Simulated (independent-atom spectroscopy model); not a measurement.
Calculated thin-foil intensities (RBEB ionisation, xraylib yields and rates) for an ideal detector. Only a fixed set of main lines is modelled (Kα, Kβ; from Sc Lℓ, Lη, Lα, Lβ1-4,6,15, Lγ1-3; from Gd Mα and Mβ, which are rough), and Siegbahn partners within 80 eV are merged at their weighted mean. Lines under 0.5 % are left out. Conditions: 300 keV beam, spectrum up to 20 keV.

Q: Which composition gives this spectrum?

```tsv
energy (keV)	relative intensity
0.348	9.3
0.353	4.5
0.396	10.1
0.400	5.1
0.468	2.8
1.740	82.3
1.836	2.3
4.089	100.0
4.121	3.6
4.460	12.8
4.529	1.1
4.649	92.0
5.042	40.9
5.062	6.3
5.143	9.6
5.212	0.82
5.384	15.0
5.792	6.8
6.069	3.7
```

In this model the signal per atom, relative to the largest, is 1.00 for the peak at 4.089, 0.823 for the peak at 1.740, 0.920 for the peak at 4.649.

A. La₂Sc₂Si₃
B. LaScSi
C. La₂Sc₂Si
D. La₂ScSi₂

A: B. Assignments: 0.348 Sc Lℓ, 0.353 Sc Lη, 0.396 Sc Lα1,2, 0.400 Sc Lβ1, 0.468 Sc Lβ3,4, 1.740 Si Kα1,2, 1.836 Si Kβ1,3, 4.089 Sc Kα1,2, 4.121 La Lℓ, 4.460 Sc Kβ1,3, 4.529 La Lη, 4.649 La Lα1,2, 5.042 La Lβ1, 5.062 La Lβ4, 5.143 La Lβ3, 5.212 La Lβ6, 5.384 La Lβ2,15, 5.792 La Lγ1, 6.069 La Lγ2,3. Intensity over signal per atom gives Sc 100.0/1.00 ≈ 100, Si 82.3/0.823 ≈ 100, La 92.0/0.920 ≈ 100, in the ratio 1 : 1 : 1.
